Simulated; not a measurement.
Problem. BeI2 in space group Ibam (No. 72; Be on 4a, I on 8j) is relaxed with the unnamed program at the r²SCAN+D4 level (PAW). What lattice parameters of the conventional cell result?

Solution. a = 6.094 Å, b = 11.465 Å, c = 6.039 Å.

Problem. Give the free coordinates with the occupied sites.

Solution. In one choice of origin and axes:

```tsv
atom	site	symmetry	x	y	z
Be	4a	222	0.0000	0.0000	0.2500
I	8j	..m	0.2194	0.1168	0.0000
```

Problem. Is it a metal or does it have a gap at this level?

Solution. A gap of 4.32 eV, indirect.

The first step of the workflow began from a Materials Project structure, measured or hypothetical; the Crystallography Open Database files this formula in space group No. 72, but the cells were not matched. Its standing as an ambient phase is unchecked. The cell was relaxed with r²SCAN+D4 under the symmetry of its start; its stability against distortions is not shown here. Scalar-relativistic: spin–orbit coupling is off unless named, which matters more the heavier the elements.

Potentials: the later of the program's two PAW sets.
